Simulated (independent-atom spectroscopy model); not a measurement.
Simulated ion backscattering from a thin film (Rutherford cross sections with L'Ecuyer screening, mean atomic weights, no energy loss or resonances); ideal resolution, and atoms about as light as the ion give no peak. Conditions: 2 MeV ⁷Li ions, scattering angle 170°.

Question: Which composition gives this spectrum?

```csv
energy (keV),relative intensity
1706,27.0
1736,100.0
```

In this model the signal per atom, relative to the largest, is 0.810 for the peak at 1706, 1.00 for the peak at 1736.

A. LuAu₃
B. LuAu₂
C. LuAu
D. LuAu₄

Answer: A. Assignments: 1706 Lu, 1736 Au. Intensity over signal per atom gives Lu 27.0/0.810 ≈ 33, Au 100.0/1.00 ≈ 100, in the ratio 1 : 3.
